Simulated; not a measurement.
Volume change when a film turns to oxide

When a metal or semiconductor film converts to its oxide, the product takes more or less room than the layer it consumed. Under 1 the scale is porous; far over 2 it tends to buckle or spall.

The reference row is sapphire. A film 5 nm thick converts fully, free to grow only along its normal.

Methods, by column (unnamed code with an older set of its potentials): volume per atom: r²SCAN, relaxed cell; the element's atomic volume: r²SCAN, the element in its room-temperature structure; ΔH_f: r²SCAN, 0 K, against the elements in the same set-up, no fitted corrections.

Definitions used: volume per host atom = V × atoms per host atom; ratio = product volume per host atom/element's volume; thickness = start × ratio.

| crystal | V (Å³/atom) | atoms per host atom | V of the element (Å³/atom) | ΔH_f (eV/atom) | product volume per host atom (Å³) | Pilling–Bedworth ratio | final thickness (nm) |
|---|---|---|---|---|---|---|---|
| monoclinic ZrO2 | 11.80 | 3.000 | 23.51 | −3.715 | 35.400 | 1.506 | 7.5 |
| α-quartz SiO2 | 12.62 | 3.000 | 20.17 | −2.991 | 37.860 | 1.877 | 9.4 |
| sapphire (α-Al2O3), reference | 8.49 | 2.500 | 15.89 | −3.283 | 21.225 | 1.336 | 6.7 |
| monoclinic HfO2 | 11.54 | 3.000 | 22.35 | −3.769 | 34.620 | 1.549 | 7.7 |
| La2O3 (P-3m1) | 16.43 | 2.500 | 37.22 | −3.655 | 41.075 | 1.104 | 5.5 |

Spin–orbit coupling is left out unless named. ΔH_f counts from the lowest computed solid of each element, oxygen or nitrogen as a molecular crystal: Al (Fm-3m), Hf (P6_3/mmc), La (P6_3/mmc), O (C2/m, antiferromagnetic), Si (Fd-3m), Zr (P6_3/mmc).

For La2O3, step by step:

- product volume per host atom: 16.43 × 2.500 = 41.075 Å³
- Pilling–Bedworth ratio: 41.075/37.22 = 1.104
- final thickness: 5 × 1.104 = 5.5 nm

In order of Pilling–Bedworth ratio, lowest first: La2O3 (1.104 ± 0.037), sapphire (1.336 ± 0.044), monoclinic ZrO2 (1.506 ± 0.050) ≈ monoclinic HfO2 (1.549 ± 0.051), α-quartz SiO2 (1.877 ± 0.062). The ± follows from allowances picked for this note (volume per atom 1 %, element's atomic volume 1 %, 3 % for the model), carried to first order and added in quadrature; ≈ joins neighbours closer than their two ± added in quadrature.

Under 1: none. From 1 to 2: monoclinic ZrO2, α-quartz SiO2, sapphire, monoclinic HfO2, La2O3. Over 2: none.

Grown layers are often amorphous and less dense than these crystals (thermal SiO2 exceeds the quartz figure). Phases over 50 meV/atom above the lowest one at hand were not drawn (by r²SCAN where it compared them, else by the largest value; a layered or molecular lowest phase counts only with a dispersion term); other phases could lie lower still. Rows were sampled with a lean to familiar crystals, related or not, whatever their agreement with measurement; tables with many equal figures were not kept. Limits of the draw: ΔH_f under −0.1 eV/atom, no layered crystals; for ΔH_f, runs without a dispersion term, no Mn, and elements whose lowest cell is their usual one. As a rule kept out of such tables: 4f compounds, open-shell compounds run without a Hubbard term, cells found unstable in the tests at hand, cells close to a higher symmetry, and runs set to a pressure or over 12 % in volume from the crystal's fullest run.
